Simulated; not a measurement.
## Electric field gradients in In2SO2

Computed with DFT PBE, scalar-relativistic, plane waves, PAW. Cutoff 420 eV, 12×12×6 k-points (Γ-centred), Fermi-Dirac smearing of 0.15 eV. No spin polarisation.

Relaxed structure:
```
CELL_PARAMETERS angstrom
3.66585 0.00000 0.00000
-1.83292 3.17472 0.00000
0.00000 0.00000 6.58165
ATOMIC_POSITIONS crystal
In 0.66667 0.33333 0.72153
In 0.33333 0.66667 0.27847
S 0.00000 0.00000 0.00000
O 0.33333 0.66667 0.63201
O 0.66667 0.33333 0.36799
```

The cell was built by swapping an element in a database structure (itself possibly hypothetical) and relaxing; it need not be the stable form of this composition. In a metal these results depend on the k mesh and the smearing. A semilocal functional can close a gap that the real compound has. Spin–orbit coupling is left out, which matters for gradients at heavy nuclei.

Q: Give V_zz (10²¹ V/m²) and the asymmetry η at each distinct site.

A:
| atom | V_zz | η |
| --- | --- | --- |
| In (atom 1) | 3.68 | 0.00 |
| S (atom 3) | 3.89 | 0.00 |
| O (atom 4) | -3.64 | 0.00 |

Timing: the run behind this (5 atoms in its input, 2 SCF iterations) took 7.8 s on one thread (processor not recorded). The program was a development build.
